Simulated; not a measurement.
Consider the following.

CrI3:
```cif
data_Cr2I6
_chemical_formula_sum 'Cr2 I6'
_space_group_name_H-M_alt 'P 1'
_space_group_IT_number 1
_cell_length_a 7.81063
_cell_length_b 7.81063
_cell_length_c 7.81063
_cell_angle_alpha 52.593
_cell_angle_beta 52.593
_cell_angle_gamma 52.593
loop_
_space_group_symop_operation_xyz
  'x, y, z'
loop_
_atom_site_label
_atom_site_type_symbol
_atom_site_fract_x
_atom_site_fract_y
_atom_site_fract_z
_atom_site_occupancy
Cr1 Cr 0.33366 0.33366 0.33366 1
Cr2 Cr 0.66634 0.66634 0.66634 1
I1 I 0.07655 0.72517 0.43135 1
I2 I 0.43135 0.07655 0.72517 1
I3 I 0.72517 0.43135 0.07655 1
I4 I 0.92345 0.27483 0.56865 1
I5 I 0.56865 0.92345 0.27483 1
I6 I 0.27483 0.56865 0.92345 1
```
The run is spin-polarised.

This is the r²SCAN+D4-relaxed structure.

### Question
All from plane-wave PAW r²SCAN+D4, unless another level is named. Estimate the magnetic order.

### Answer
ferromagnetic.

### Question
Next, the Bader charges?

### Answer
Cr +1.24, I -0.41 e.

Space group R-3. The r²SCAN+D4 relaxation kept the symmetry of its start. Spin order of the final state: ferromagnetic, chosen from 4 collinear starts compared on coarse meshes (ties went to the first, and starts can fall back to one state), not a proven ground state. The volume moved by 23 % from the start of the relaxation. Other orbital occupations within this spin state were not tried. No Hubbard U is applied. Scalar-relativistic: spin–orbit coupling is off unless named, which matters more the heavier the elements.

Potentials: the later of the program's two PAW sets.
